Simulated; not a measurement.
Data:

BaZrO₃:
```cif
data_BaO3Zr
_chemical_formula_sum 'O3 Ba1 Zr1'
_space_group_name_H-M_alt 'P 1'
_space_group_IT_number 1
_cell_length_a 4.14736
_cell_length_b 4.14736
_cell_length_c 4.14736
_cell_angle_alpha 90.000
_cell_angle_beta 90.000
_cell_angle_gamma 90.000
loop_
_space_group_symop_operation_xyz
  'x, y, z'
loop_
_atom_site_label
_atom_site_type_symbol
_atom_site_fract_x
_atom_site_fract_y
_atom_site_fract_z
_atom_site_occupancy
O1 O 0.00000 0.50000 0.50000 1
O2 O 0.50000 0.00000 0.50000 1
O3 O 0.50000 0.50000 0.00000 1
Ba1 Ba 0.00000 0.00000 0.00000 1
Zr1 Zr 0.50000 0.50000 0.50000 1
```

This is the LDA-relaxed structure.

Task: All from plane-wave PAW LDA, unless another level is named. Predict the Born charges (a third of the trace).

Result: O -2.95, Ba +2.75, Zr +6.10 e.

Task: And the static dielectric constant ε0 (ions relaxed, cell fixed)?

Result: 71.0.

Task: And the electronic dielectric constant ε∞ (DFPT)?

Result: 4.91.

Space group Pm-3m (cubic perovskite). Symmetry was held in the LDA relaxation. At this level the phase is dynamically unstable (imaginary phonons). No spin polarisation was allowed. Scalar-relativistic: spin–orbit coupling is off unless named, which matters more the heavier the elements.

Potentials: the later of the program's two PAW sets.
